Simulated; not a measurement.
Question: InRu3N (anti-perovskite, Pm-3m) is relaxed with PBEsol (plane waves, PAW). What lattice parameters of the conventional cell result?

Answer: a = 4.037 Å.

Question: Is it a metal or does it have a gap at this level?

Answer: No gap at this level.

The start of the workflow was typed in or built on a structure type; neither database checked (COD, Materials Project) lists it. Whether it is the stable phase at ambient conditions was not checked. Symmetry was held in the PBEsol relaxation; whether a distortion lowers the energy is not shown. The workflow began spin-polarised and lost its moments. Spin–orbit coupling is left out wherever it is not named.

Potentials: the earlier of the program's two PAW sets. The files were generated under PBE; for other functionals the program regenerates the frozen cores, and for LDA and PBEsol the local potential too.
